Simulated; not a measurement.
With DFT-r²SCAN with PAW potentials, LaAs in the rock salt structure (Fm-3m) relaxes to a = 6.201 Å. La has 6 nearest neighbours from 3.10 Å (octahedral); As has 6 nearest neighbours from 3.10 Å (octahedral).

It is gapped at this level: 0.08 eV (indirect). The valence maximum lies at Γ and the conduction minimum at X (3 equivalent valleys).

The first step of the workflow began from a Materials Project structure, measured or hypothetical; the Crystallography Open Database files this formula in space group No. 225, but the cells were not matched. Whether it is the stable phase at ambient conditions was not checked. The cell was relaxed with r²SCAN under the symmetry of its start; whether a distortion lowers the energy is not shown. Scalar-relativistic: spin–orbit coupling is off unless named, which matters more the heavier the elements.

Potentials: the later of the program's two PAW sets.
